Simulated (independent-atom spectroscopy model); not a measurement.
**K₂Nb₃S₆: electron backscattering and penetration**

Material: K₂Nb₃S₆, density 3.79 g/cm³ (from a DFT-relaxed cell). Monte Carlo simulation with 6000 electron tracks, free-atom Dirac elastic cross sections and the Joy-Luo stopping power; no straggling, secondaries or channelling.

Input settings:

```yaml
task: "sem"
elements: ["K", "Nb", "S"]
counts: [2, 3, 6]
density: 3.79   # g/cm^3
beam_energy: [5, 10, 30]   # keV
tilt: 70   # deg
```

Beam tilt 70° from the normal.

```
beam (keV)  backscatter coefficient  mean exit energy / beam energy  depth holding 99 % of tracks (nm)  median deposition depth (nm)  radius holding 90 % of exits (nm)
         5                     0.56                            0.79                                210                            50                                130
        10                     0.57                            0.81                                640                           160                                410
        30                     0.59                            0.82                               4100                          1000                               2500
```

Run: 1.1 s of CPU time on 1 thread of Intel(R) Xeon(R) Processor @ 2.60GHz (shared host), peak memory 0.87 GiB.
